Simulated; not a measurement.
hypothetical Te (diamond)

```yaml
crystal:
  lattice:
    - [0.00000, 7.06058, 7.06058]
    - [3.53029, 3.53029, 7.06058]
    - [3.53029, 3.53029, 0.00000]
  atoms:
    - { symbol: Te, position: [0.00000, 0.25000, 0.25000] }
    - { symbol: Te, position: [0.50000, 0.25000, 0.25000] }
    - { symbol: Te, position: [0.00000, 0.00000, 0.00000] }
    - { symbol: Te, position: [0.50000, 0.00000, 0.00000] }
```

The atoms are displaced by Q × the pattern below (from a DFPT mode at X = (0.5, 0.5, 0.0), largest move 1; Q in Å), at fixed cell. It is one choice among 2 degenerate patterns. (q is in reciprocal vectors of the primitive cell; the cell shown is doubled to hold the pattern.)

```csv
atom,x,y,z
Te1,0.000,0.000,1.000
Te2,0.000,0.000,-1.000
```

Atoms not listed stay in place.

Computed with PBEsol (plane waves to 420 eV, PAW, scalar-relativistic). k mesh 12×12×12 (Γ-centred), Fermi-Dirac smearing 0.05 eV. The energy includes the smearing's −TS. With partly filled bands, energies and forces of such displacements shift with the k mesh and the smearing. Spin-orbit coupling is left out, though Te is heavy. Te was placed on the diamond prototype; in this space group it isn't among the measured cells at hand, so it is a hypothetical phase, unless it forms under other conditions. Te was relaxed with its symmetry unable to fall, and the structure is a saddle, not a minimum: the mode scanned here is stable, but others are imaginary (the lowest at Γ, 146i cm⁻¹). ΔE is measured from the undisplaced structure. The last digit holds for this mesh only.

```
Q (Å)    ΔE (meV/cell)
-------  -------------
-0.1000          22.63
-0.0833          15.72
-0.0667          10.07
-0.0500       withheld
-0.0333           2.52
-0.0167           0.63
0.0000            0.00
0.0167            0.63
0.0333            2.52
0.0500        withheld
0.0667           10.07
0.0833           15.72
0.1000           22.63
```

**Question.** Fit an even polynomial form (powers 2, 4) to the given rows and predict ΔE at Q = -0.0500.

**Answer.** Least squares on the 11 given rows: ΔE = (2267)·Q² + (-403.5)·Q⁴, in meV/cell with Q in Å; root-mean-square residual 0.006 meV/cell. At -0.0500 the fit gives 5.66 meV/cell; the calculation gives 5.66 meV/cell, the same to the digits shown. The quadratic term alone would give 5.67 meV/cell.

(For displaced atoms, the force is minus the slope of the energy, and its curvature is a force constant, which sets phonon frequencies.)
